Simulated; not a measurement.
BeSe:
```cif
data_Be2Se2
_chemical_formula_sum 'Be2 Se2'
_space_group_name_H-M_alt 'P63mc'
_space_group_IT_number 186
_space_group_name_Hall 'P 6c -2c'
_cell_length_a 3.61512
_cell_length_b 3.61512
_cell_length_c 5.96395
_cell_angle_alpha 90.000
_cell_angle_beta 90.000
_cell_angle_gamma 120.000
loop_
_atom_site_label
_atom_site_type_symbol
_atom_site_symmetry_multiplicity
_atom_site_Wyckoff_symbol
_atom_site_fract_x
_atom_site_fract_y
_atom_site_fract_z
_atom_site_occupancy
Be1 Be 2 b 0.66667 0.33333 0.49936 1
Se1 Se 2 b 0.66667 0.33333 0.12564 1
```

Relaxed with PBEsol.

Q: Give the optical modes at the zone centre with their infrared activity from DFPT, PBEsol (plane waves, PAW).

A: Transverse frequencies, without the LO–TO term; a row sums one degenerate level.

```
ω (cm⁻¹)  degeneracy  IR ((D/Å)²/amu)     activity  symmetry
--------  ----------  ---------------  -----------  --------
95                 2             0.00  IR-inactive        E2
220                1             0.00  IR-inactive        B1
488                2             0.00  IR-inactive        E2
505                1            13.96           IR        A1
511                2            24.12           IR        E1
563                1             0.00  IR-inactive        B1
```

Q: How high does the top mode go among those that the LO–TO term moves?

A: 569 cm⁻¹ for q along x, 569 cm⁻¹ for q along y, 571 cm⁻¹ for q along z.

Space group P6_3mc (wurtzite). The start of the workflow was typed in or built on a structure type; neither database checked (COD, Materials Project) lists it. COD files the formula under space group No. 216, so this cell is another polymorph or a model. Whether it is the stable phase at ambient conditions was not checked. Symmetry was held in the PBEsol relaxation; of distortions, only those at the zone centre were tested.

Potentials: the earlier of the program's two PAW sets. The files were generated under PBE; for other functionals the program regenerates the frozen cores, and for LDA and PBEsol the local potential too.
